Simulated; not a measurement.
Rb2LiSbF6 (Fm-3m), zone-centre modes

Method: DFT PBE, scalar-relativistic, plane waves, PAW. The runs took a 420 eV cutoff, a Γ-centred 6×6×6 mesh and Gaussian smearing (0.05 eV). No spin polarisation.

Reference structure (relaxed at this level; it needn't be the usual structure):

```xyz
10
Lattice="0.0000 4.3799 4.3799 4.3799 0.0000 4.3799 4.3799 4.3799 0.0000" Properties=species:S:1:pos:R:3 pbc="T T T"
Rb    6.5699    6.5699    6.5699
Rb    2.1900    2.1900    2.1900
Li    4.3799    4.3799    4.3799
Sb    0.0000    0.0000    0.0000
F     2.2233    4.3799    4.3799
F     4.3799    4.3799    2.2233
F     6.5365    4.3799    4.3799
F     4.3799    2.2233    4.3799
F     4.3799    6.5365    4.3799
F     4.3799    4.3799    6.5365
```

Harmonic modes by finite displacements of 0.02 Å, without the LO–TO term.

(1) At this geometry, is the structure stable against these modes?

(2) List the wavenumbers in cm⁻¹.

Answers

(1) No: 3 modes are unstable, the strongest at 77i cm⁻¹.

(2) 77i, 77i, 77i, 0, 0, 0, 54, 54, 54, 76, 76, 76, 85, 85, 85, 121, 121, 121, 170, 170, 170, 190, 190, 190, 279, 279, 319, 319, 319, 433.

Cost: 1 run of about 2.3 core-minutes, on Arm Neoverse V2 (shared hosts).